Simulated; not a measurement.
Q: Each is relaxed and computed with plane-wave PAW PBE. Which alone has an imaginary phonon mode on a q-mesh?
A) CeO2, fluorite
B) TiB2, fluorite
C) TiC, rock salt
D) PbF2, fluorite

A: B, TiB2, fluorite. TiB2: metal, lowest mode -386 cm⁻¹; TiC: metal, lowest mode 0 cm⁻¹; CeO2: gap 1.89 eV (indirect), lowest mode 0 cm⁻¹; PbF2: gap 4.42 eV (indirect), lowest mode 0 cm⁻¹. Constructed cells (a structure type filled with these elements, in neither database checked): TiB2, fluorite. Not the stable ambient phase: TiB2, fluorite; PbF2, fluorite (the orthorhombic cotunnite form is the stable one, though the fluorite form persists as a metastable phase). Began spin-polarised and lost the moments: CeO2, fluorite. Unstable at this level: TiB2, fluorite. All cells were relaxed under the symmetry of their starts (and spin orders); stability against distortions was tested only by the phonons on the q-mesh. Rows with no word on spin ran without spin polarisation. No Hubbard U is applied. Scalar-relativistic: spin–orbit coupling is off unless named, which matters more the heavier the elements.

Potentials: the later of the program's two PAW sets.
